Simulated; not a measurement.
# CdHgC₄Se₄N₄: gradients before and after relaxing the atoms

Start: a measured structure from the Crystallography Open Database (COD), taken as it stands.

Space group I-4 (No. 82); a = 11.6495, c = 4.5128 Å.

| site | Wyckoff | site symmetry | x | y | z |
| --- | --- | --- | --- | --- | --- |
| Cd | 2a | -4.. | 0.0000 | 0.0000 | 0.0000 |
| Hg | 2d | -4.. | 0.0000 | 0.5000 | 0.7500 |
| C | 8g | 1 | 0.0814 | 0.7729 | 0.6230 |
| Se | 8g | 1 | 0.1288 | 0.6434 | 0.4312 |
| N | 8g | 1 | 0.0551 | 0.8533 | 0.7340 |

One atom of each set is listed; the run and its k-mesh use a cell of 14 atoms with edges of 8.54, 8.54, 8.54 Å.

Method: Kohn–Sham DFT, PBE, plane waves and PAW, scalar-relativistic, 420 eV cutoff, Γ-centred 7×7×7 k-points, Fermi–Dirac smearing 0.02 eV.

The largest force at the start is 8.6 eV/Å. Relaxing the ions at fixed cell moves them by 0.063 Å at most (atom 6, C) and 0.048 Å rms.

```
site  moved (Å)                         first shell before                          first shell after  V_zz before (10²¹ V/m²)  η before
  Cd      0.000                              4 N at 2.18 Å                              4 N at 2.17 Å                     2.09      0.00
  Hg      0.000                             4 Se at 2.67 Å                             4 Se at 2.71 Å                     6.20      0.00
   C      0.063  1 N at 1.11 Å, 1 Se at 1.82 Å, angle 178°  1 N at 1.17 Å, 1 Se at 1.80 Å, angle 179°                    -3.42      0.04
  Se      0.059                              1 C at 1.82 Å                              1 C at 1.80 Å                     55.7      0.59
   N      0.021  1 C at 1.11 Å, 1 Cd at 2.18 Å, angle 173°  1 C at 1.17 Å, 1 Cd at 2.17 Å, angle 174°                    -4.28      0.31
```

**Question.** What are V_zz and η after the relaxation?

**Answer.** 

```tsv
site	V_zz after	η after	change of V_zz
Cd	1.98	0.00	-0.11
Hg	4.49	0.00	-1.71
C	-3.07	0.04	+0.35
Se	51.8	0.65	-3.95
N	-2.94	0.56	+1.34
```

The largest change of V_zz is on Se, from 55.7 to 51.8. In per cent, |V_zz| changes by -5 on Cd, -28 on Hg, -10 on C, -7 on Se, -31 on N (all sites that start above 0.5). Where |V_zz| stays above 0.1, η moves most on N, from 0.31 to 0.56. Forces this large mark an entry whose positions are poorly determined or wrongly transcribed.

Spin–orbit coupling is left out, which by the program's warning shifts gradients at and beside heavy atoms such as Hg by some per cent, and by up to a factor of two. The database entry as given showed forces above 3 eV/Å or a pressure above 30 GPa, though relaxing it moves no atom far.

Time and hardware: of two timed runs behind this (inputs of 14 atoms), the shorter took 3.2 min of wall time and the longer 11 min, on one thread of Arm Neoverse V2. Launch command: `dft run input.yaml --threads 1 --pin off --max-ram 3072MiB --backend cpu --events-out ev --progress --plain --runs-dir out`. The hosts were shared, and the program was a development build.
